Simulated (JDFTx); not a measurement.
An input for JDFTx (a modified build) (Na(0001), linear PCM (GLSSA13), water, 1 M KCl; bohr, hartree) and the course of its log:

```
lattice \
  6.9707654147 3.4853827073 0.0000000000 \
  0.0000000000 6.0368599482 0.0000000000 \
  0.0000000000 0.0000000000 47.9990435655
coords-type Lattice
ion Na 0.6666666668 0.6666666668 -0.1851138780 0
ion Na 0.0000000002 0.0000000002 -0.0617046260 0
ion Na 0.6666666668 0.6666666668 0.0617046260 0
ion Na 0.0000000002 0.0000000002 0.1851138780 0
ion-species pseudo/na_pbe_v1.5.upf
elec-cutoff 20 100
elec-ex-corr gga-PBE
coulomb-interaction Slab 001
coulomb-truncation-embed 0 0 0
kpoint-folding 6 6 1
elec-smearing Fermi 0.01
elec-n-bands 25
electronic-scf nIterations 100 energyDiffThreshold 1e-08
fluid LinearPCM
pcm-variant GLSSA13
fluid-solvent H2O
fluid-cation K+ 1
fluid-anion Cl- 1
fluid-minimize nIterations 400 knormThreshold 1e-11
wavefunction read vac.wfns
elec-initial-eigenvals vac.eigenvals
dump-name f0.$VAR
dump End State Ecomponents EigStats BandEigs Forces ElecDensity IonicPositions Fillings Kpoints Dtot FluidDebug BoundCharge FluidDensity
```

```
[one cycle in 5 is shown, and the last three; fluid-solver lines are left out]
	FillingsUpdate:  mu: -0.083304085  nElectrons: 36.000000
SCF: Cycle:  0   F: -190.691102979101260   dF: -1.063e-03   |Residual|: 3.193e-03   |deigs|: 4.608e-04
	FillingsUpdate:  mu: -0.062316900  nElectrons: 36.000000
SCF: Cycle:  5   F: -190.691608490261672   dF: +5.588e-04   |Residual|: 3.052e-03   |deigs|: 1.148e-02
	FillingsUpdate:  mu: -0.058976081  nElectrons: 36.000000
SCF: Cycle: 10   F: -190.690132634375288   dF: -4.876e-04   |Residual|: 7.410e-03   |deigs|: 9.126e-04
	FillingsUpdate:  mu: -0.058034010  nElectrons: 36.000000
SCF: Cycle: 15   F: -190.688404663605752   dF: -2.863e-03   |Residual|: 8.349e-03   |deigs|: 4.767e-03
	FillingsUpdate:  mu: -0.070646332  nElectrons: 36.000000
SCF: Cycle: 20   F: -190.692693051354269   dF: -2.042e-04   |Residual|: 1.950e-03   |deigs|: 2.455e-03
	FillingsUpdate:  mu: -0.069348293  nElectrons: 36.000000
SCF: Cycle: 25   F: -190.692442320180845   dF: +8.308e-05   |Residual|: 2.222e-03   |deigs|: 1.619e-03
	FillingsUpdate:  mu: -0.065869553  nElectrons: 36.000000
SCF: Cycle: 30   F: -190.693426302866015   dF: -4.367e-04   |Residual|: 8.263e-04   |deigs|: 3.154e-03
	FillingsUpdate:  mu: -0.061303154  nElectrons: 36.000000
SCF: Cycle: 35   F: -190.691903696121273   dF: +1.292e-03   |Residual|: 3.970e-03   |deigs|: 2.385e-03
	FillingsUpdate:  mu: -0.064095399  nElectrons: 36.000000
SCF: Cycle: 40   F: -190.692566974590221   dF: +7.059e-04   |Residual|: 1.700e-03   |deigs|: 4.007e-03
	FillingsUpdate:  mu: -0.061249279  nElectrons: 36.000000
SCF: Cycle: 45   F: -190.692207413713902   dF: +3.428e-04   |Residual|: 3.780e-03   |deigs|: 5.555e-04
	FillingsUpdate:  mu: -0.061766289  nElectrons: 36.000000
SCF: Cycle: 50   F: -190.692692893217156   dF: -1.294e-03   |Residual|: 3.373e-03   |deigs|: 2.895e-03
	FillingsUpdate:  mu: -0.060756446  nElectrons: 36.000000
SCF: Cycle: 55   F: -190.691385191827237   dF: +2.055e-03   |Residual|: 4.948e-03   |deigs|: 2.667e-03
	FillingsUpdate:  mu: -0.063473248  nElectrons: 36.000000
SCF: Cycle: 60   F: -190.692846039784598   dF: -9.096e-04   |Residual|: 2.581e-03   |deigs|: 3.683e-03
	FillingsUpdate:  mu: -0.059523296  nElectrons: 36.000000
SCF: Cycle: 65   F: -190.692576973007050   dF: -9.543e-04   |Residual|: 2.210e-03   |deigs|: 3.573e-03
	FillingsUpdate:  mu: -0.054036679  nElectrons: 36.000000
SCF: Cycle: 70   F: -190.685721953234378   dF: +3.095e-04   |Residual|: 7.225e-03   |deigs|: 3.490e-04
	FillingsUpdate:  mu: -0.059428385  nElectrons: 36.000000
SCF: Cycle: 75   F: -190.691804786942896   dF: -1.021e-03   |Residual|: 3.624e-03   |deigs|: 1.577e-03
	FillingsUpdate:  mu: -0.059002721  nElectrons: 36.000000
SCF: Cycle: 80   F: -190.689783841506312   dF: -3.295e-04   |Residual|: 5.391e-03   |deigs|: 3.771e-04
	FillingsUpdate:  mu: -0.061169905  nElectrons: 36.000000
SCF: Cycle: 85   F: -190.692893215280804   dF: -1.117e-04   |Residual|: 2.338e-03   |deigs|: 2.951e-03
	FillingsUpdate:  mu: -0.061249274  nElectrons: 36.000000
SCF: Cycle: 90   F: -190.693037415780907   dF: -9.023e-06   |Residual|: 1.917e-03   |deigs|: 2.299e-03
	FillingsUpdate:  mu: -0.063532806  nElectrons: 36.000000
SCF: Cycle: 95   F: -190.693324769862187   dF: -5.377e-04   |Residual|: 1.132e-03   |deigs|: 3.728e-03
	FillingsUpdate:  mu: -0.061718694  nElectrons: 36.000000
SCF: Cycle: 97   F: -190.693018809261446   dF: -1.777e-04   |Residual|: 1.545e-03   |deigs|: 1.273e-03
	FillingsUpdate:  mu: -0.061227542  nElectrons: 36.000000
SCF: Cycle: 98   F: -190.692674951531501   dF: +3.439e-04   |Residual|: 1.822e-03   |deigs|: 1.909e-03
	FillingsUpdate:  mu: -0.061794418  nElectrons: 36.000000
SCF: Cycle: 99   F: -190.692884677004344   dF: -2.097e-04   |Residual|: 1.546e-03   |deigs|: 8.293e-04
SCF: None of the convergence criteria satisfied after 100 iterations.
IonicMinimize: Iter:   0  F: -190.692884677004344  |grad|_K:  0.000e+00
IonicMinimize: Converged (|grad|_K<1.000000e-04).
```

This run gave no converged result. The electronic loop ended without meeting its threshold, so the last energy, levels and forces aren't results.
